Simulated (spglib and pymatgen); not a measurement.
Hf₃N₄ in I-43d

```cif
data_Hf12N16
_chemical_formula_sum 'Hf12 N16'
_space_group_name_H-M_alt 'I-43d'
_space_group_IT_number 220
_space_group_name_Hall 'I -4bd 2c 3'
_cell_length_a 6.71510
_cell_length_b 6.71510
_cell_length_c 6.71510
_cell_angle_alpha 90.000
_cell_angle_beta 90.000
_cell_angle_gamma 90.000
loop_
_atom_site_label
_atom_site_type_symbol
_atom_site_symmetry_multiplicity
_atom_site_Wyckoff_symbol
_atom_site_fract_x
_atom_site_fract_y
_atom_site_fract_z
_atom_site_occupancy
Hf1 Hf 12 b 0.12500 0.50000 0.25000 1
N1 N 16 c 0.18317 0.18317 0.18317 1
```

### Question
Decompose the zone-centre vibrations into irreducible representations and say which are IR or Raman active.

### Answer
Point group -43m, 14 atoms in the primitive cell, 42 modes. Γ = A1 + 2A2 + 3E + 5T1 + 6T2. Acoustic: T2. IR active: 5T2. Raman active: A1 + 3E + 5T2. Silent: 2A2 + 5T1. (Labels as in phonopy's character tables, standard setting.)

Coordinates from mp-11660 of the Materials Project (computed, not measured). By spglib and pymatgen, symprec 0.01 Å.
